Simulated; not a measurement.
How the vibrations of YTe change with volume

These are results of DFT PBEsol, scalar-relativistic, plane waves, PAW, not measurements. Plane waves to 420 eV; Γ-centred k mesh 12×12×12; Fermi-Dirac smearing of 0.15 eV. No spin polarisation. Phonons by linear response, acoustic sum rule imposed.

The cell, relaxed at this level:
```cif
data_structure
_symmetry_space_group_name_H-M 'Fm-3m'
_symmetry_Int_Tables_number 225
_cell_length_a 6.0842
_cell_length_b 6.0842
_cell_length_c 6.0842
_cell_angle_alpha 90.000
_cell_angle_beta 90.000
_cell_angle_gamma 90.000
_cell_volume 225.22
loop_
_atom_site_label
_atom_site_type_symbol
_atom_site_symmetry_multiplicity
_atom_site_Wyckoff_symbol
_atom_site_fract_x
_atom_site_fract_y
_atom_site_fract_z
_atom_site_occupancy
Y1 Y 4 a 0.00000 0.00000 0.00000 1
Te1 Te 4 b 0.50000 0.00000 0.00000 1
```

In a metal, frequencies depend on the k mesh and the smearing, soft modes most.


**Question.** Give the optical frequencies at Γ (cm⁻¹) at the three volumes and the mode Grüneisen parameters.

**Answer.**
```
0.98 V    V  1.02 V     γ  degeneracy
   182  175     168  2.04           3
```

**Question.** What pressures hold the two strained cells, and what bulk modulus follows?

**Answer.** 1.43 GPa at 0.98 V and -1.29 GPa at 1.02 V, so B = −dP/d ln V ≈ 68 GPa.

Wall times, where recorded: PBEsol single point (2 runs, 2 atoms), 4.2 to 4.3 s each; PBEsol cell relaxation (2 atoms), 13 s; PBEsol phonon run (3 runs), 40 to 53 s each. They ran on one thread of Arm Neoverse V1 or Arm Neoverse V2. Each time covers all that its run computed. The hosts were shared, and the program was a development build.
